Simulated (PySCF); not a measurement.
A molecule has these computed properties:

* **orbital gap (CAM-B3LYP/def2-TZVPD, PySCF; gas phase, geometry B3LYP-D3(BJ)/def2-TZVP)**: 5.97 eV
* **dipole moment (CAM-B3LYP/def2-TZVPD, PySCF; gas phase, geometry B3LYP-D3(BJ)/def2-TZVP)**: 1.76 D
* **dipole moment (ωB97X/def2-TZVPD, PySCF; gas phase, geometry B3LYP-D3(BJ)/def2-TZVP)**: 1.78 D
* **highest occupied level (CAM-B3LYP/def2-TZVPD, PySCF; gas phase, geometry B3LYP-D3(BJ)/def2-TZVP)**: -7.89 eV
* **highest occupied level (ωB97X/def2-TZVPD, PySCF; gas phase, geometry B3LYP-D3(BJ)/def2-TZVP)**: -8.81 eV
* **mean static polarisability (ωB97X/def2-TZVPD, PySCF; gas phase, geometry B3LYP-D3(BJ)/def2-TZVP)**: 65.0 bohr³
* **mean static polarisability (CAM-B3LYP/def2-TZVPD, PySCF; gas phase, geometry B3LYP-D3(BJ)/def2-TZVP)**: 64.7 bohr³
* **orbital gap (ωB97X/def2-TZVPD, PySCF; gas phase, geometry B3LYP-D3(BJ)/def2-TZVP)**: 7.93 eV

Task: To which candidate do these values belong?
(A) HBrTe (SMILES Br[TeH])
(B) CH3Te⁺ (SMILES C[Te+]; cation, run as a singlet)
(C) H2Te (SMILES [TeH2])
(D) HClTe (SMILES Cl[TeH])

Result: A, HBrTe (SMILES Br[TeH]). The others differ: the cation CH3Te⁺ (SMILES C[Te+], run as a singlet) has highest occupied level -15.25 eV (ωB97X/def2-TZVPD, PySCF) and mean static polarisability 40.4 bohr³ (ωB97X/def2-TZVPD, PySCF); H2Te (SMILES [TeH2]) has dipole moment 0.12 D (ωB97X/def2-TZVPD, PySCF; gas phase, geometry PBE-D3(BJ)/def2-TZVPD) and mean static polarisability 44.4 bohr³ (ωB97X/def2-TZVPD, PySCF; gas phase, geometry PBE-D3(BJ)/def2-TZVPD); HClTe (SMILES Cl[TeH]) has mean static polarisability 56.1 bohr³ (CAM-B3LYP/def2-TZVPD, PySCF) and dipole moment 2.02 D (CAM-B3LYP/def2-TZVPD, PySCF).
